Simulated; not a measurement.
A starting guess for TiSiB:

```yaml
crystal:
  lattice:
    - [1.53160, -6.67420, 0.00000]
    - [1.53160, 6.67420, 0.00000]
    - [0.00000, 0.00000, 2.95880]
  atoms:
    - { symbol: Si, position: [0.69871, 0.30129, 0.25000] }
    - { symbol: Si, position: [0.30129, 0.69871, 0.75000] }
    - { symbol: B, position: [0.46636, 0.53364, 0.75000] }
    - { symbol: B, position: [0.53364, 0.46636, 0.25000] }
    - { symbol: Ti, position: [0.08953, 0.91047, 0.75000] }
    - { symbol: Ti, position: [0.91047, 0.08953, 0.25000] }
```

Question: What pressure and largest force component does PBE (plane waves, PAW) find here?

Answer: 25.8 GPa and 1.48 eV/Å.

Question: Cell and atoms are relaxed under the start's symmetry. What changes?

Answer: The volume grows by 11.3 % and the energy changes by -133 meV/atom; space group Cmcm. Structure at the end of this first relaxation, on a coarse k-mesh:
```yaml
crystal:
  lattice:
    - [1.66022, -6.63364, 0.00000]
    - [1.66022, 6.63364, 0.00000]
    - [0.00000, 0.00000, 3.05735]
  atoms:
    - { symbol: Si, position: [0.70154, 0.29846, 0.25000] }
    - { symbol: Si, position: [0.29846, 0.70154, 0.75000] }
    - { symbol: B, position: [0.46878, 0.53122, 0.75000] }
    - { symbol: B, position: [0.53122, 0.46878, 0.25000] }
    - { symbol: Ti, position: [0.09337, 0.90663, 0.75000] }
    - { symbol: Ti, position: [0.90663, 0.09337, 0.25000] }
```

The start of the workflow was typed in or built on a structure type; neither database checked (COD, Materials Project) lists it. Whether it is the stable phase at ambient conditions was not checked. The cell was relaxed with PBE under the symmetry of its start; its stability against distortions is not shown here. The run is not spin-polarised.

Potentials: the earlier of the program's two PAW sets.
